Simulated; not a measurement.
Co3C: collinear spin orders tried at one geometry (relaxed with PBEsol), each a single point on a coarse k-mesh and not all checked for lower states; spin gives the starting moment in μB.

A:
```yaml
crystal:
  lattice:
    - [1.85806, 1.07275, 6.06838]
    - [-1.85806, 1.07275, 6.06838]
    - [0.00000, -2.14550, 6.06838]
  atoms:
    - { symbol: C, position: [0.00000, 0.00000, 0.00000], spin: 0.2 }
    - { symbol: Co, position: [0.75000, 0.75000, 0.75000], spin: 1.5 }
    - { symbol: Co, position: [0.37500, 0.37500, 0.37500], spin: 1.3 }
    - { symbol: Co, position: [0.12500, 0.12500, 0.12500], spin: 1.3 }
    - { symbol: C, position: [0.50000, 0.50000, 0.50000], spin: -0.2 }
    - { symbol: Co, position: [0.25000, 0.25000, 0.25000], spin: -1.5 }
    - { symbol: Co, position: [0.87500, 0.87500, 0.87500], spin: -1.3 }
    - { symbol: Co, position: [0.62500, 0.62500, 0.62500], spin: -1.3 }
```

B:
```yaml
crystal:
  lattice:
    - [3.71611, 0.00000, 0.00000]
    - [0.00000, 3.71611, 0.00000]
    - [0.00000, 0.00000, 5.25538]
  atoms:
    - { symbol: C, position: [0.00000, 0.00000, 0.00000], spin: 0.2 }
    - { symbol: Co, position: [0.00000, 0.00000, 0.50000], spin: 1.5 }
    - { symbol: Co, position: [0.00000, 0.50000, 0.25000], spin: 1.3 }
    - { symbol: Co, position: [0.00000, 0.50000, 0.75000], spin: 1.3 }
    - { symbol: C, position: [0.50000, 0.50000, 0.50000], spin: -0.2 }
    - { symbol: Co, position: [0.50000, 0.50000, 0.00000], spin: -1.5 }
    - { symbol: Co, position: [0.50000, 0.00000, 0.75000], spin: -1.3 }
    - { symbol: Co, position: [0.50000, 0.00000, 0.25000], spin: -1.3 }
```

C:
```yaml
crystal:
  lattice:
    - [0.00000, 2.62769, 2.62769]
    - [2.62769, 0.00000, 2.62769]
    - [2.62769, 2.62769, 0.00000]
  atoms:
    - { symbol: C, position: [0.00000, 0.00000, 0.00000], spin: 0.2 }
    - { symbol: Co, position: [0.50000, 0.50000, 0.50000], spin: 1.5 }
    - { symbol: Co, position: [0.25000, 0.25000, 0.25000], spin: 1.3 }
    - { symbol: Co, position: [0.75000, 0.75000, 0.75000], spin: 1.3 }
```

Task: Order them by energy (lowest first) at the unnamed level the program at the PBEsol level (PAW).

Result: C (0 meV/atom), A (88 meV/atom), B (101 meV/atom)

Largest site moments (Löwdin): A 1.21, B 0.81, C 1.49 μB.

Space group Fm-3m. The cell is a constructed one: a structure type filled with these elements; neither database checked (COD, Materials Project) lists it. Its standing as an ambient phase is unchecked. The cell was relaxed with PBEsol under the symmetry of its start; its stability against distortions is not shown here. The runs shown start from the moments given; the last run of the workflow is ferromagnetic, chosen from 3 collinear starts compared on coarse meshes (ties went to the first, and starts can fall back to one state), not a proven ground state.

Potentials: the earlier of the program's two PAW sets. The files were generated under PBE; for other functionals the program regenerates the frozen cores, and for LDA and PBEsol the local potential too.
